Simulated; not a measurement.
Input:

Input:
```yaml
crystal:
  lattice:
    - [0.0, 2.5114700831, 2.5114700831]
    - [2.5114700831, 0.0, 2.5114700831]
    - [2.5114700831, 2.5114700831, 0.0]
  atoms:
    - { symbol: Ag, position: [0.0, 0.0, 0.0] }
    - { symbol: F, position: [0.5, 0.5, 0.5] }
kpoints:
  mp_grid: { grid: [10, 10, 10] }
  band_path:
    path:
      - [[0.0, 0.0, 0.0], [0.5, 0.0, 0.5], [0.625, 0.25, 0.625]]  # Γ-X-U
      - [[0.375, 0.375, 0.75], [0.0, 0.0, 0.0], [0.5, 0.5, 0.5], [0.5, 0.25, 0.75], [0.5, 0.0, 0.5]]  # K-Γ-L-W-X
    npoints: 12
basis: { xc_grid: 2 }
hamiltonian:
  xc: pbe
  pseudopotentials: { kind: paw }
magnetization: { noncollinear: true, spin_orbit: true }
scf:
  n_extra_bands: 12
  convergence: { dr2_threshold: 0.0000000001 }
  occupations: { method: gaussian, width: 0.05 }
output: { eigenvalues: true }
```

Output (shortened):

```
Pseudopotential: Ag, paw_fr, valence charge 19
Pseudopotential: F, paw_fr, valence charge 7
Functional definition: PBE
non-collinear run that drives no moment, with spin-orbit …
Crystal: 2 atoms, lattice volume = 31.682 Å³
Basis set: ecut = 420 eV, 609 PW (Γ), exchange–correlation on 48×48×48 points (8 copies of the dense FFT grid, shifted against one another)
Bands: 38, of which v1, the nominal top of the filled ones, is band 26 counted from 1 (25 counted from 0)
Symmetry: 48 space group operations + 48 with time reversal
k-points: 47 of 1000
Projection manifold: j_resolved (fully-relativistic pseudo-atomic orbitals)
SCF iter   1: F=—  HF=-8404.788320 eV  |F-HF|=—  |Δ(HF+E_count)|=         —  Δρ=2.58e-1  dr2=1.93e1  dr2_m=0.00e0 (ungated)  ethr=3.10e-3  |M|=0.00e0 ∫|m|=0.00e0 μB  |m|>n=0.0e0 m-floor=0.0e0 τ_xc=0.0e0  β_m=0.30  ⟨swp⟩=7.3  Hψ=4465  notcnv=0  defer=60
preconditioner: auto → none
SCF iter   2: F=—  HF=-8400.636116 eV  |F-HF|=—  |Δ(HF+E_count)|=    4.15e0  Δρ=8.09e-2  dr2=1.30e0  dr2_m=0.00e0 (ungated)  ethr=3.10e-3  |M|=0.00e0 ∫|m|=0.00e0 μB  |m|>n=0.0e0 m-floor=0.0e0 τ_xc=0.0e0  β_m=0.27  ⟨swp⟩=4.0  Hψ=2252  notcnv=0  defer=254
SCF iter   3: F=—  HF=-8400.338861 eV  |F-HF|=—  |Δ(HF+E_count)|=   2.97e-1  Δρ=2.41e-2  dr2=1.03e-1  dr2_m=0.00e0 (ungated)  ethr=3.10e-3  |M|=0.00e0 ∫|m|=0.00e0 μB  |m|>n=0.0e0 m-floor=0.0e0 τ_xc=0.0e0  β_m=0.41  ⟨swp⟩=2.1  Hψ=1598  notcnv=0  defer=266
SCF iter   4: F=—  HF=-8400.342304 eV  |F-HF|=—  |Δ(HF+E_count)|=   3.44e-3  Δρ=8.96e-3  dr2=9.84e-3  dr2_m=0.00e0 (ungated)  ethr=3.94e-4  |M|=0.00e0 ∫|m|=0.00e0 μB  |m|>n=0.0e0 m-floor=0.0e0 τ_xc=0.0e0  β_m=0.60  ⟨swp⟩=2.0  Hψ=1658  notcnv=0  defer=260
SCF iter   5: F=—  HF=-8400.347773 eV  |F-HF|=—  |Δ(HF+E_count)|=   5.47e-3  Δρ=5.08e-3  dr2=7.05e-3  dr2_m=0.00e0 (ungated)  ethr=3.79e-5  |M|=0.00e0 ∫|m|=0.00e0 μB  |m|>n=0.0e0 m-floor=0.0e0 τ_xc=0.0e0  β_m=0.54  ⟨swp⟩=2.0  Hψ=1519  notcnv=0  defer=260
SCF iter   6: F=—  HF=-8400.346489 eV  |F-HF|=—  |Δ(HF+E_count)|=   1.28e-3  Δρ=1.54e-3  dr2=7.61e-4  dr2_m=0.00e0 (ungated)  ethr=2.71e-5  |M|=0.00e0 ∫|m|=0.00e0 μB  |m|>n=0.0e0 m-floor=0.0e0 τ_xc=0.0e0  β_m=0.77  ⟨swp⟩=1.7  Hψ=955  notcnv=0  defer=254
SCF iter   7: F=—  HF=-8400.346359 eV  |F-HF|=—  |Δ(HF+E_count)|=   1.30e-4  Δρ=2.54e-4  dr2=2.15e-5  dr2_m=0.00e0 (ungated)  ethr=2.93e-6  |M|=0.00e0 ∫|m|=0.00e0 μB  |m|>n=0.0e0 m-floor=0.0e0 τ_xc=0.0e0  β_m=0.78  ⟨swp⟩=2.1  Hψ=924  notcnv=0  defer=254
SCF iter   8: F=—  HF=-8400.346365 eV  |F-HF|=—  |Δ(HF+E_count)|=   5.28e-6  Δρ=5.77e-5  dr2=1.18e-6  dr2_m=0.00e0 (ungated)  ethr=8.28e-8  |M|=0.00e0 ∫|m|=0.00e0 μB  |m|>n=0.0e0 m-floor=0.0e0 τ_xc=0.0e0  β_m=0.89  ⟨swp⟩=2.5  Hψ=1184  notcnv=0  defer=254
SCF iter  10: F=-8400.346359 eV  HF=-8400.346359 eV  |F-HF|=5.46e-12  |Δ(HF+E_count)|=   6.43e-9  Δρ=2.40e-7  dr2=8.46e-12  dr2_m=0.00e0 (ungated)  ethr=1.00e-12  |M|=0.00e0 ∫|m|=0.00e0 μB  |m|>n=0.0e0 m-floor=0.0e0 τ_xc=0.0e0  ⟨swp⟩=8.9  Hψ=4365  notcnv=0
SCF 1 converged in 10 iterations: F = -8400.346359 eV  dr2 = 8.46e-12
NSCF: frozen V_eff on 74 k-points
SCF converged after 10 iterations
Magnetization: |M| = 0.0000 μB,  M = (+0.0000, +0.0000, +0.0000) μB
Absolute magnetization: 0.0000 μB (∫|m|)
  site 0: m = (+0.0000, +0.0000, +0.0000) μB, |m| = 0.0000 μB  (R = 1.04 Å)
  site 1: m = (+0.0000, +0.0000, +0.0000) μB, |m| = 0.0000 μB  (R = 1.04 Å)
Free energy (F): -8400.346359 eV
Harris-Foulkes:  -8400.346359 eV  (|F-HF|=5.46e-12)
Internal energy: -8400.345498 eV  (E = F + TS)
E sigma→0 (E₀):  -8400.345929 eV
Entropy (-TS):   -0.000862 eV (-0.431 meV/atom)
Fermi energy:    8.288719 eV
--- Per-component energies (eV) ---
  E_band       = -357.970946
  E_kinetic    = 733.623393
  E_local      = -3189.755474  (includes V_loc(G=0)·N_el)
  E_nonlocal   = 156.667494
  E_hartree    = 1378.786339
  E_xc         = -262.042319
  E_vxc        = -333.498394  (∫ρ·V_xc dr)
  E_paw        = -4107.658981  (= ΣΔE_a)
  E_vpaw       = -482.582998  (= ΣTr[D̂ρ^β])
  E_aug_tail   = 0.002346  (compensation charges beyond the density's cutoff)
  E_ewald      = -3109.968296
  E_smearing   = -0.000862  (= −TS)
  E_closure    = 0.000000  (closes the sum)
  Σ components = -8400.346359   (vs F -8400.346359, Δ=0.00e0)
  [band-id]    e_kinetic+e_local+e_nonlocal+2·e_hartree+e_vxc+e_vpaw+e_augmentation_tail = -357.970955   (vs E_band -357.970946, Δ=-9.32e-6)
--- Band table (eV; the first three rows and the last of 47) ---
  k-point 0: bands = ["-80.7031", "-80.7031", "-47.7725", "-47.7725", "-42.6952", "-42.6952", "-42.6952", "-42.6952", "-13.6220", "-13.6220", "5.1605", "5.1605", "5.2312", "5.2312", "5.2312", "5.2312", "6.2535", "6.2535", "6.2535", "6.2535", "6.7046", …
  k-point 1: bands = ["-80.7031", "-80.7031", "-47.7729", "-47.7729", "-42.6962", "-42.6962", "-42.6954", "-42.6954", "-13.6087", "-13.6087", "4.8862", "4.8862", "5.0233", "5.0233", "5.0414", "5.0414", "6.3310", "6.3310", "6.3617", "6.3617", "6.7608", …
  k-point 2: bands = ["-80.7029", "-80.7029", "-47.7738", "-47.7738", "-42.6987", "-42.6987", "-42.6960", "-42.6960", "-13.5738", "-13.5738", "4.2972", "4.2972", "4.6874", "4.6874", "4.6950", "4.6950", "6.4814", "6.4814", "6.5423", "6.5423", "6.8922", …
  k-point 46: bands = ["-80.7023", "-80.7023", "-47.7775", "-47.7775", "-42.7047", "-42.7047", "-42.7019", "-42.7019", "-13.4764", "-13.4764", "4.1681", "4.1681", "4.1955", "4.1955", "4.3916", "4.3916", "6.5233", "6.5233", "6.6923", "6.6923", "7.0809", …
```

Cost: very roughly 15 core-seconds on shared cores.

Space group Fm-3m (rock salt). The first step of the workflow began from a Materials Project structure, measured or hypothetical; the Crystallography Open Database files this formula in space group No. 225, but the cells were not matched. Whether it is the stable phase at ambient conditions was not checked. Symmetry was held in the PBE relaxation; phonons on a q-mesh show no instability. The run is not spin-polarised.

Potentials: the later of the program's two PAW sets.

The program is a plane-wave DFT code.
